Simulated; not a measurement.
**Which starts lead to the lowest Sn₃F₂ cell?**

The calculation used DFT PBE, scalar-relativistic, plane waves, PAW. The screen uses 420 eV, coarse Γ-centred meshes (up to 0.6 Å⁻¹ on the start cell), Gaussian smearing of 0.2 eV, tolerances of 0.08 eV/Å and 0.8 GPa and 16 steps at most, with the symmetry of each start kept. No spin polarisation. Energies are free energies per atom, good to about 0.1 eV/atom between metallic cells, end volumes are rough, and groups of ends are read at 0.1 Å.

The candidates are structure types from databases with the species swapped, cells proposed by chemical analogy and random cells on Wyckoff sites, with guessed sizes.

```csv
#,made from,sites,V start (Å³/atom)
1,random sites (P-62m),"Sn 3g, 3f; F 2c, 1a, 1b",23.8
2,random sites (Fmm2),"Sn 8c, 4a; F 4a, 4a",25.8
3,K2Au3 cell (Immm),"Sn 2a, 4h; F 4j",21.8
4,random sites (P-6m2),"Sn 2i, 1d; F 2g",24.5
5,proposed by analogy (I4/mmm),"Sn 4e, 2a; F 4d",20.5
6,random sites (C2/m),"Sn 2d, 4h; F 4h",24.4
7,In2Se3 cell (C2/m),"Sn 2c, 4i; F 4i",21.4
8,random sites (Pm-3m),"Sn 3c; F 1b, 1a",26.0
9,proposed by analogy (P4/mbm),"Sn 4h, 2a; F 4g",20.5
10,proposed by analogy (R-3m),"Sn 6c, 3a; F 6c",20.5
11,Ga3Pt2 cell (P-3m1),"Sn 1a, 2d; F 2d",19.5
12,proposed by analogy (I4/mmm),"Sn 4e, 2a; F 4e",20.5
13,random sites (Cmmm),"Sn 4k, 2d; F 4i",24.6
14,Nb3Au2 cell (I4/mmm),"Sn 4e, 2a; F 4e",21.0
15,B2Pt3 cell (Cm),"Sn 2a, 2a, 2a; F 2a, 2a",21.6
16,random sites (P6/mmm),"Sn 6l; F 1a, 3f",24.3
17,random sites (P4_2/mcm),"Sn 2c, 4i; F 4g",22.2
18,random sites (P-62m),"Sn 3f; F 1b, 1a",22.4
19,proposed by analogy (P-3m1),"Sn 1a, 2d; F 2d",20.5
20,random sites (R-3m),Sn 9e; F 6c,21.6
21,Er2Si3 cell (Pmm2),"Sn 1c, 1c, 1a; F 1b, 1d",23.3
```

**Question.** Which candidates end lowest after the short relaxation, and how do the others rank?

**Answer.** The lowest end has space group I4/mmm (No. 139) and 21.0 Å³/atom; only candidate 5 reaches it. The lowest start before relaxing, candidate 10, ends close behind. 8 other ends lie within 0.1 eV/atom of it, so the top isn't resolved yet.

| # | E start (eV/atom) | E end (eV/atom) | end group | V end (Å³/atom) | finished | same end as |
| --- | --- | --- | --- | --- | --- | --- |
| 5 | 0.17 | 0.00 | I4/mmm | 21.0 | yes | - |
| 19 | 0.15 | 0.01 | P-3m1 | 25.3 | yes | - |
| 9 | 0.28 | 0.03 | P4/mbm | 22.9 | yes | - |
| 10 | 0.15 | 0.04 | R-3m | 21.7 | yes | - |
| 14 | 0.56 | 0.04 | I4/mmm | 20.5 | yes | - |
| 7 | 0.44 | 0.04 | C2/m | 21.3 | stopped early | - |
| 15 | 0.31 | 0.05 | P3m1 | 24.3 | stopped early | - |
| 4 | 1.47 | 0.07 | P-6m2 | 24.5 | yes | - |
| 11 | 0.31 | 0.10 | P-3m1 | 21.0 | yes | - |
| 6 | 12.46 | 0.12 | C2/m | 22.2 | stopped early | - |
| 3 | 0.98 | 0.12 | Immm | 21.5 | stopped early | - |
| 21 | 0.94 | 0.14 | Pmm2 | 22.2 | stopped early | - |
| 2 | 0.33 | 0.15 | Fmm2 | 24.5 | yes | - |
| 1 | 1.37 | 0.20 | P-62m | 25.1 | yes | - |
| 12 | 0.49 | 0.20 | I4/mmm | 23.0 | yes | - |
| 20 | 3.86 | 0.29 | R-3m | 22.5 | stopped early | - |
| 13 | 2.14 | 0.30 | Cmmm | 24.8 | stopped early | - |
| 18 | 3.09 | 0.64 | P-62m | 28.9 | yes | - |
| 8 | 0.65 | 0.65 | Pm-3m | 24.5 | yes | - |
| 16 | 5.20 | 0.73 | P6/mmm | 21.8 | stopped early | - |
| 17 | 18.42 | 1.10 | P4_2/mcm | 38.5 | stopped early | - |

Energies count from the lowest end; groups are read at 0.1 Å. Cells stopped early, at the step cap or the time limit, are upper bounds. Ends are matched loosely, so a merged end can be a slightly distorted copy, and ends listed apart can be strained forms of one structure.

No dispersion correction is applied, so the spacing and binding between layers, chains or molecules are poorly described (P-3m1), and this can change margins and order among such cells. The runs shown took about 25 CPU minutes on Intel(R) Xeon(R) Platinum 8259CL CPU @ 2.50GHz (Skylake/Cascade Lake), a shared host. Some candidate types were left out of the draw beforehand, so a known form may be missing.
